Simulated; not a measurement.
The relaxed structure here is a generated cell of P: the first start was made by placing the elements on the sites of a structure type, and the end was not matched to a known phase here, so it may be hypothetical. Known forms of P include space group No. 64.

A relaxed structure of P. Space group Pm-3n (No. 223). Level of theory: PBE (plane waves to 420 eV, PAW, scalar-relativistic).

```xyz
8
Lattice="4.9043 0.0000 0.0000 0.0000 4.9043 0.0000 0.0000 0.0000 4.9043" Properties=species:S:1:pos:R:3 pbc="T T T"
P      1.2261     0.0000     2.4522
P      3.6783     0.0000     2.4522
P      0.0000     2.4522     1.2261
P      0.0000     2.4522     3.6783
P      2.4522     1.2261     0.0000
P      2.4522     3.6783     0.0000
P      0.0000     0.0000     0.0000
P      2.4522     2.4522     2.4522
```

For P, the volume per atom comes out as 14.75 Å³ and the band gap is no gap (metallic). The density of states at the Fermi level is about 0.55 states/eV/atom (0.05 eV Fermi–Dirac broadening, 10×10×10 k-mesh) and the shortest distances is P–P 2.45 Å. The k-mesh is 10×10×10.

No spin polarisation in the result.

The run could not lose the symmetry of its start, so the end can be a saddle point.

All atoms sit on sites fixed by symmetry, so only the cell could relax.
